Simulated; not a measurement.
LiGaIr (space group P6_3/mmc)

```cif
data_Ga2Ir2Li2
_chemical_formula_sum 'Li2 Ga2 Ir2'
_space_group_name_H-M_alt 'P63/mmc'
_space_group_IT_number 194
_space_group_name_Hall '-P 6c 2c'
_cell_length_a 4.02842
_cell_length_b 4.02842
_cell_length_c 5.40011
_cell_angle_alpha 90.000
_cell_angle_beta 90.000
_cell_angle_gamma 120.000
loop_
_atom_site_label
_atom_site_type_symbol
_atom_site_symmetry_multiplicity
_atom_site_Wyckoff_symbol
_atom_site_fract_x
_atom_site_fract_y
_atom_site_fract_z
_atom_site_occupancy
Li1 Li 2 d 0.66667 0.33333 0.25000 1
Ga1 Ga 2 c 0.33333 0.66667 0.25000 1
Ir1 Ir 2 a 0.00000 0.00000 0.00000 1
```

The relaxed cell is deformed in two ways at once: its volume V is scaled, and at that volume it is stretched along z (the c axis of the conventional cell) so that c/a changes. Fractional atomic positions are held.

These are PBEsol (plane waves to 420 eV, PAW, scalar-relativistic) values and carry that method's errors. k mesh 13×13×9 (Γ-centred), Fermi-Dirac smearing 0.05 eV. Stress and pressure are positive under compression. With partly filled bands, the response to shear is sensitive to the k mesh, so small differences along c/a are uncertain. LiGaIr is run without spin polarisation. LiGaIr was relaxed with its symmetry unable to fall. Spin-orbit coupling is left out, though Ir is heavy. This structure of LiGaIr comes from the Materials Project and wasn't matched to a measured cell, so whether it has been observed is unchecked. The last digit holds for this mesh only.

Changes of σzz (GPa) from the point V/V₀ = 1.000, (c/a)/(c/a)₀ = 1.000 when one coordinate moves alone (two changes are said to add if the coupling is within 5 % of the smaller one, nearly so within 20 %):

```tsv
point	change
V/V₀ = 1.000, (c/a)/(c/a)₀ = 0.960	6.80
V/V₀ = 1.000, (c/a)/(c/a)₀ = 0.973	4.61
V/V₀ = 1.000, (c/a)/(c/a)₀ = 0.987	2.34
V/V₀ = 0.960, (c/a)/(c/a)₀ = 1.000	8.29
V/V₀ = 0.973, (c/a)/(c/a)₀ = 1.000	5.31
V/V₀ = 0.987, (c/a)/(c/a)₀ = 1.000	2.55
V/V₀ = 1.013, (c/a)/(c/a)₀ = 1.000	-2.35
V/V₀ = 1.027, (c/a)/(c/a)₀ = 1.000	-4.53
V/V₀ = 1.040, (c/a)/(c/a)₀ = 1.000	-6.54
V/V₀ = 1.000, (c/a)/(c/a)₀ = 1.013	-2.37
V/V₀ = 1.000, (c/a)/(c/a)₀ = 1.027	-4.72
V/V₀ = 1.000, (c/a)/(c/a)₀ = 1.040	-7.04
```

### Question
Do the two effects add at V/V₀ = 0.960, (c/a)/(c/a)₀ = 1.027? Give the computed change.

### Answer
The sum of the single changes is 8.29 + (-4.72) = 3.57; the calculation gives 2.96, so the coupling contributes -0.61 (under 20 % of the smaller single change, nearly additive).

### Question
Do the two effects add at V/V₀ = 0.973, (c/a)/(c/a)₀ = 0.960? Give the computed change.

### Answer
The sum of the single changes is 5.31 + (6.80) = 12.11; the calculation gives 12.70, so the coupling contributes 0.59 (under 20 % of the smaller single change, nearly additive).

(Under strain, the slope of the energy per volume gives the stress and its curvature an elastic modulus.)
